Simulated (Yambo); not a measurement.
Yambo run on HgSe (space group P3_221, No. 154). The wavefunctions are norm-conserving PBE (stringent potentials; Quantum ESPRESSO, 104 Ry, no spin-orbit coupling) ones on a 3×3×1 mesh (66 occupied bands); a = b = 4.275 Å, c = 9.782 Å, α = β = 90.00°, γ = 120.00°.

Yambo input:

```
rim_cut
gw0
dyson
el_el_corr
HF_and_locXC
ppa
em1d
RandQpts= 1000000
RandGvec= 1 Ry
EXXRLvcs= 104 Ry
VXCRLvcs= 416 Ry
Chimod= "HARTREE"
% BndsRnXp
 40 | 496 |
%
NGsBlkXp= 7 Ry
% LongDrXp
 1.0 | 1.0 | 1.0 |
%
PPAPntXp= 27.2114 eV
% GbndRnge
 1 | 496 |
%
GTermKind= "BG"
DysSolver= "n"
ExtendOut
% QPkrange
 1 | 1 | 66 | 67 |
%
```

k points by index: 1 = Γ.

Table of the .qp output:

```
#    K-point    Band    Eo [eV]    E [eV]    E-Eo [eV]    Vxc [eV]    Vnlxc [eV]    Sc|Eo [eV]    Sc|E [eV]    dSc/dw|Eo [eV]    Re(Z)    Im(Z)
#
    1    66    0.000000    -0.353315    -0.353315    -15.72386    -18.06331    1.893347    1.986136    -7.144569    0.792040    -0.001358
    1    67    0.709162    0.832799    0.123637    -15.62781    -13.12707    -2.345730    -2.377101    -6.901316    0.797688    -0.001335
```
(The two width columns are left out.) Convergence of these settings isn't established.

Geometry relaxed with PBE+D3(BJ).

This is not the ordinary phase of the substance; no match was found in the copy of COD used, and its stability was not checked.
